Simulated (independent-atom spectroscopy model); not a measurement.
Data sheet for NdZn from an independent-atom model

Density 7.118 g/cm³ (from a cell in the Crystallography Open Database); formula mass 210 g/mol; mass fractions Nd 68.8 %, Zn 31.2 %.

**Photon attenuation.** Mixture-rule values, computed from tabulated elemental coefficients (Elam et al. 2002): photoabsorption, coherent and incoherent scattering.

| hν (keV) | μ/ρ (cm²/g) | half-value layer (mm) | photo (%) | coherent (%) | incoherent (%) |
| --- | --- | --- | --- | --- | --- |
| 8.048 | 295.4 | 0.00330 | 98.8 | 1.1 | 0.0 |
| 30 | 12.34 | 0.0789 | 93.3 | 5.9 | 0.8 |
| 32 | 10.36 | 0.0940 | 92.6 | 6.4 | 1.0 |
| 40 | 5.677 | 0.172 | 89.8 | 8.3 | 2.0 |
| 59.54 | 7.809 | 0.125 | 95.3 | 3.2 | 1.5 |
| 76.3 | 4.070 | 0.239 | 93.0 | 4.1 | 2.8 |
| 100 | 2.004 | 0.486 | 89.1 | 5.2 | 5.7 |
| 150 | 0.7283 | 1.34 | 78.3 | 7.0 | 14.7 |
| 321 | 0.1680 | 5.80 | 40.9 | 7.4 | 51.7 |
| 511 | 0.09888 | 9.85 | 20.9 | 5.1 | 74.0 |

**X-ray optical constants.** Computed refractive index n = 1 − δ + iβ (Henke tables, independent atoms, no near-edge structure). The attenuation length counts photoabsorption alone, and no critical angle is given where β exceeds 0.3 δ.

```csv
hν (eV),δ,β,attenuation length (μm),critical angle (°)
183.3,1.893e-02,1.013e-02,0.0531,–
297,7.119e-03,2.994e-03,0.111,–
879,7.672e-04,1.909e-04,0.588,2.24
1253.6,5.274e-04,3.678e-04,0.214,–
6403.8,2.685e-05,3.950e-06,3.90,0.420
8047.8,1.856e-05,2.623e-06,4.67,0.349
9460,1.345e-05,1.474e-06,7.07,0.297
12398.4,8.226e-06,7.607e-07,10.5,0.232
17479.3,4.165e-06,2.118e-07,26.6,0.165
21600,2.720e-06,9.522e-08,48.0,0.134
```

The total electron density is 1.84 per Å³.

**Electron-excited X-ray lines.** Simulated for a thin foil from relativistic binary-encounter-Bethe cross sections with tabulated yields, Coster-Kronig feeding and branching; no absorption or detector response. Only a fixed set of main lines is modelled (Kα, Kβ; from Sc Lℓ, Lη, Lα, Lβ1-4,6,15, Lγ1-3; from Gd Mα and Mβ, which are rough), and Siegbahn partners within 80 eV are merged at their weighted mean. Lines under 0.5 % are left out.

Conditions: 200 keV beam, spectrum up to 40 keV.

| energy (keV) | assignment | relative intensity |
| --- | --- | --- |
| 0.884 | Zn Lℓ | 5.6 |
| 0.907 | Zn Lη | 2.0 |
| 1.012 | Zn Lα1,2 | 100.0 |
| 1.035 | Zn Lβ1 | 38.9 |
| 1.107 | Zn Lβ3,4 | 5.2 |
| 4.633 | Nd Lℓ | 3.9 |
| 5.146 | Nd Lη | 1.2 |
| 5.228 | Nd Lα1,2 | 97.2 |
| 5.722 | Nd Lβ1 | 42.6 |
| 5.723 | Nd Lβ4 | 6.4 |
| 5.829 | Nd Lβ3 | 9.6 |
| 5.893 | Nd Lβ6 | 0.89 |
| 6.090 | Nd Lβ2,15 | 16.0 |
| 6.604 | Nd Lγ1 | 7.2 |
| 6.894 | Nd Lγ2,3 | 3.8 |
| 8.631 | Zn Kα1,2 | 93.6 |
| 9.572 | Zn Kβ1,3 | 12.8 |
| 36.847 | Nd Kα2 | 5.3 |
| 37.361 | Nd Kα1 | 9.6 |

**Photoelectron survey.** Simulated survey. Each area is atoms × Dirac-Hartree-Slater cross section × dipole angular factor (unpolarised light) × TPP-2M mean free path, with flat transmission and tabulated elemental binding energies, so there are no chemical shifts. The TPP-2M gap parameter is set to 0, which shortens the paths if the solid is an insulator. Listed are full shells bound by more than 14 eV, with kinetic energy above 150 eV and area above 1 % of the strongest (a doublet is listed only if both partners pass the cuts on binding and kinetic energy, and then whole if its stronger partner passes 1 %); Auger lines and the 2s levels of N, O and F are left out, and shallow levels are bands in real solids.

Conditions: photon energy 1486.7 eV, 54.7° between source and analyser.

| binding energy (eV) | assignment | relative intensity |
| --- | --- | --- |
| 21.1 | Nd 5p | 4.4 |
| 37.5 | Nd 5s | 1.5 |
| 88.6 | Zn 3p3/2 | 11.1 |
| 91.4 | Zn 3p1/2 | 5.8 |
| 120.5 | Nd 4d | 47.1 |
| 139.8 | Zn 3s | 6.1 |
| 224.6 | Nd 4p3/2 | 18.2 |
| 243.3 | Nd 4p1/2 | 8.6 |
| 319.2 | Nd 4s | 7.0 |
| 980.4 | Nd 3d5/2 | 100.0 |
| 1003.3 | Nd 3d3/2 | 67.1 |
| 1021.8 | Zn 2p3/2 | 50.6 |
| 1044.9 | Zn 2p1/2 | 25.3 |
| 1196.2 | Zn 2s | 11.7 |
